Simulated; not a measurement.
Input:

Input:
```yaml
crystal:
  lattice:
    - [1.5356057156, 0.8865823733, 7.4145880058]
    - [-1.5356057156, 0.8865823733, 7.4145880058]
    - [0.0, -1.7731647465, 7.4145880058]
  atoms:
    - { symbol: Li, position: [0.7777753281, 0.7777753281, 0.7777753281] }
    - { symbol: Li, position: [0.2222246719, 0.2222246719, 0.2222246719] }
    - { symbol: Li, position: [0.0, 0.0, 0.0] }
kpoints:
  mp_grid: { grid: [15, 15, 15] }
basis: { xc_grid: 2 }
hamiltonian:
  xc: pbesol
  pseudopotentials: { kind: paw }
scf:
  occupations: { method: gaussian, width: 0.1 }
relax:
  f_tol: 0.01
  max_steps: 60
  cell: { stress_tol: 0.008 }
output: { eigenvalues: true }
```

Output (shortened):

```
basis.fft_grid_basis auto: the FFT boxes are laid along the combinations [[1, 0, -1], [0, 1, -1], [0, 0, 1]] of the cell's own vectors, 3.071, 3.071 and 7.624 …
Pseudopotential: Li, paw, valence charge 3
Functional definition: PBEsol
Crystal: 3 atoms, lattice volume = 60.567 Å³
Basis set: ecut = 420 eV, 1177 PW (Γ), FFT grids on a1−a3, a2−a3, a3, exchange–correlation on 48×48×108 points (8 copies of the dense FFT grid, shifted against one another)
Bands: 9, of which v1, the nominal top of the filled ones, is band 5 counted from 1 (4 counted from 0)
Symmetry: 12 space group operations
Space group: R-3m (ITA 166), of the structure as read, at distance tolerance 3.9e-5 Å
k-points: 344 of 3375
SCF 1 converged in 6 iterations: F = -608.997516 eV  dr2 = 1.17e-10
relax step   1: F+E_penalty+E_count = -608.99751562 eV  Δ(F+E_penalty+E_count) = +0.000e0 eV  max|allowed force component| = 1.077e-3 eV/Å  Δτ_max = 0.0000 Å  P = +0.018 GPa  Ω = 60.567 Å³  (6 SCF iters, dr2 threshold 1.00e-7 eV, accepted)
Crystal: 3 atoms, lattice volume = 60.612 Å³
SCF 2 converged in 4 iterations: F = -608.997753 eV  dr2 = 5.34e-9
relax step   2: F+E_penalty+E_count = -608.99775340 eV  Δ(F+E_penalty+E_count) = -2.378e-4 eV  max|allowed force component| = 5.128e-4 eV/Å  Δτ_max = 0.0007 Å  P = +0.008 GPa  Ω = 60.612 Å³  energy of the carried Pulay correction = -9.779e-7 eV  (4 SCF iters, …
Crystal: 3 atoms, lattice volume = 60.687 Å³
Basis set: ecut = 420 eV, 1159 PW (Γ), FFT grids on a1−a3, a2−a3, a3, exchange–correlation on 48×48×108 points (8 copies of the dense FFT grid, shifted against one another)
SCF 3 converged in 5 iterations: F = -608.997448 eV  dr2 = 2.29e-8
relax step   3: F+E_penalty+E_count = -608.99744777 eV  Δ(F+E_penalty+E_count) = +3.056e-4 eV  max|allowed force component| = 3.368e-2 eV/Å  Δτ_max = 0.0163 Å  P = -0.008 GPa  Ω = 60.687 Å³  energy of the carried Pulay correction = -2.632e-6 eV  (5 SCF iters, …
Crystal: 3 atoms, lattice volume = 60.640 Å³
Basis set: ecut = 420 eV, 1165 PW (Γ), FFT grids on a1−a3, a2−a3, a3, exchange–correlation on 48×48×108 points (8 copies of the dense FFT grid, shifted against one another)
SCF 4 converged in 7 iterations: F = -608.998026 eV  dr2 = 7.77e-14
relax step   4: F+E_penalty+E_count = -608.99802554 eV  Δ(F+E_penalty+E_count) = -2.721e-4 eV  max|allowed force component| = 4.814e-5 eV/Å  Δτ_max = 0.0003 Å  P = +0.001 GPa  Ω = 60.640 Å³  energy of the carried Pulay correction = -1.599e-6 eV  (7 SCF iters, accepted)
Crystal: 3 atoms, lattice volume = 60.639 Å³
SCF 5 converged in 4 iterations: F = -608.998050 eV  dr2 = 5.92e-11
relax step   5: F+E_penalty+E_count = -608.99804994 eV  Δ(F+E_penalty+E_count) = -2.440e-5 eV  max|allowed force component| = 2.645e-5 eV/Å  Δτ_max = 0.0000 Å  P = +0.001 GPa  Ω = 60.639 Å³  energy of the carried Pulay correction = -1.597e-6 eV  (4 SCF iters, …
Crystal: 3 atoms, lattice volume = 60.644 Å³
SCF 6 converged in 5 iterations: F = -608.998051 eV  dr2 = 1.09e-11
relax step   6: F+E_penalty+E_count = -608.99805077 eV  Δ(F+E_penalty+E_count) = -8.231e-7 eV  max|allowed force component| = 3.951e-5 eV/Å  Δτ_max = 0.0000 Å  P = +0.000 GPa  Ω = 60.644 Å³  energy of the carried Pulay correction = -1.689e-6 eV  (5 SCF iters, …
Crystal: 3 atoms, lattice volume = 60.644 Å³
SCF 7 converged in 6 iterations: F = -608.998052 eV  dr2 = 8.42e-14
relax step   7: F+E_penalty+E_count = -608.99805175 eV  Δ(F+E_penalty+E_count) = -9.855e-7 eV  max|allowed force component| = 4.159e-5 eV/Å  Δτ_max = 0.0000 Å  P = +0.000 GPa  Ω = 60.644 Å³  stress off target by 3.49e-4 GPa  SCF on the basis re-selected at …
SCF converged after 6 iterations
Free energy (F): -608.998052 eV
Harris-Foulkes:  -608.998052 eV  (|F-HF|=0.00e0)
Internal energy: -608.989208 eV  (E = F + TS)
E sigma→0 (E₀):  -608.993630 eV
Entropy (-TS):   -0.008844 eV (-2.948 meV/atom)
Fermi energy:    1.027856 eV
--- Per-component energies (eV) ---
  E_band       = -270.367887
  E_kinetic    = 63.537452
  E_local      = -395.698704  (includes V_loc(G=0)·N_el)
  E_nonlocal   = -99.586793
  E_hartree    = 117.317910
  E_xc         = -29.682965
  E_vxc        = -38.431257  (∫ρ·V_xc dr)
  E_paw        = -58.769220  (= ΣΔE_a)
  E_vpaw       = -34.824435  (= ΣTr[D̂ρ^β])
  E_aug_tail   = 0.000029  (compensation charges beyond the density's cutoff)
  E_ewald      = -206.106918
  E_smearing   = -0.008844  (= −TS)
  E_closure    =  0.000000  (closes the sum)
  Σ components = -608.998052   (vs F -608.998052, Δ=0.00e0)
--- Forces (eV/Å), atoms counted from 1 ---
  atom   1  Li     0.00000000     0.00000000    -0.00004159
  atom   2  Li     0.00000000     0.00000000     0.00004159
  atom   3  Li     0.00000000     0.00000000     0.00000000
  max |Σ_I F_I| component: 2.31e-18 eV/Å
--- Stress (GPa, compression-positive) ---
        0.000308       0.000000       0.000000
        0.000000       0.000308       0.000000
        0.000000       0.000000      -0.000349
  P = ⅓ Tr σ = 0.0001 GPa (0.001 kbar)
--- Band table (eV; the first three rows and the last of 344) ---
  k-point 0: bands = ["-44.9022", "-44.8883", "-44.8875", "-2.5379", "-0.5815", "-0.5811", "6.7082", "6.7127", "13.9380"]
  k-point 1: bands = ["-44.9015", "-44.8880", "-44.8869", "-2.4662", "-0.5886", "-0.4206", "6.5642", "6.9420", "13.0155"]
  k-point 2: bands = ["-44.8993", "-44.8870", "-44.8854", "-2.2507", "-0.4457", "-0.1052", "6.4864", "7.2560", "11.3821"]
  k-point 343: bands = ["-44.8972", "-44.8964", "-44.8827", "-1.9926", "-1.9484", "1.0954", "3.9730", "11.4395", "11.6547"]
--- Relaxed structure (6 steps of the walk, 5 accepted, 1 SCFs on fresh bases) ---
  F+E_penalty+E_count = -608.99805175 eV   max|allowed force component| = 4.159e-5 eV/Å   (the final SCF, on the basis selected at the relaxed cell)
  cell:  # Å, volume = 60.6436 Å³
    - [1.5278876304411988, 0.8821263347435826, 7.49913707467779]
    - [-1.5278876304411988, 0.8821263347435826, 7.49913707467779]
    - [0.0, -1.7642526694365954, 7.499137074683739]
  atoms:
    - { symbol: Li, position: [0.7777560390071675, 0.7777560390071675, 0.7777560390071675] }
    - { symbol: Li, position: [0.22224396099283247, 0.22224396099283247, 0.22224396099283247] }
    - { symbol: Li, position: [0.0, 0.0, 0.0] }
```

Cost: roughly 90 core-seconds on shared cores.

The workflow started from a Materials Project entry (that database holds measured and hypothetical structures alike); the Crystallography Open Database files this formula in space group No. 166, but the cells were not matched. It is not the phase usual at ambient conditions (space group No. 229). The cell was relaxed with PBEsol under the symmetry of its start; its stability against distortions is not shown here.

Potentials: the later of the program's two PAW sets.

The program is a plane-wave DFT code.
